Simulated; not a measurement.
BRh (NiAs type, space group No. 194) at seven volumes, the unnamed program at the LDA level (PAW), shape and atoms relaxed at each. One row is withheld.

| V (Å³/atom) | P (GPa) |
|---|---|
| 8.895 | ? |
| 9.188 | 22.23 |
| 9.482 | 10.20 |
| 9.775 | -0.01 |
| 10.068 | -8.73 |
| 10.361 | -16.11 |
| 10.655 | -22.39 |

### Question
Fit the shown pressures and predict the withheld one.

### Answer
Third-order Birch–Murnaghan: P = (3/2)B₀(x^(7/2) − x^(5/2))[1 + (3/4)(B′ − 4)(x − 1)] with x = (V₀/V)^(2/3). Least squares on the six rows gives V₀ = 9.774 Å³/atom, B₀ = 313.8 GPa, B′ = 4.40. At V = 8.895, x = 1.0648 and P = 36.41 GPa. The run itself gave 36.35 GPa.

Space group P6_3/mmc (NiAs type). The workflow started from a Materials Project entry (that database holds measured and hypothetical structures alike); the Crystallography Open Database copy checked does not list it. Its standing as an ambient phase is unchecked. The cell was relaxed with LDA under the symmetry of its start; its stability against distortions is not shown here. No spin polarisation was allowed.

Potentials: the later of the program's two PAW sets.
